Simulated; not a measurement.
Q: Each is relaxed and computed with r²SCAN in a plane-wave PAW code. Which is the only metal?
A) Si3Ge, P-4m2 (Si on 2g, Si on 1a, Ge on 1c)
B) SiGe3, P-4m2 (Si on 1a, Ge on 2g, Ge on 1c)
C) Hf3Ge2, P4/mbm (Hf on 2a, Hf on 4h, Ge on 4g)
D) HfSiO4, I4_1/amd (Hf on 4a, Si on 4b, O on 16h)

A: C, Hf3Ge2, P4/mbm (Hf on 2a, Hf on 4h, Ge on 4g). Hf3Ge2: metal; Si3Ge: gap 0.56 eV (indirect); SiGe3: gap 0.56 eV (indirect); HfSiO4: gap 6.00 eV (indirect). Typed or built starts, not in the databases checked: Si3Ge, P-4m2 (Si on 2g, Si on 1a, Ge on 1c); SiGe3, P-4m2 (Si on 1a, Ge on 2g, Ge on 1c). Standing as an ambient phase not checked: Hf3Ge2, P4/mbm (Hf on 2a, Hf on 4h, Ge on 4g). All cells were relaxed under the symmetry of their starts (and spin orders); stability against distortions was not tested throughout. Rows with no word on spin ran without spin polarisation. Spin–orbit coupling is left out wherever it is not named.

Potentials: the earlier of the program's two PAW sets. The files were generated under PBE; for other functionals the program regenerates the frozen cores, and for LDA and PBEsol the local potential too.
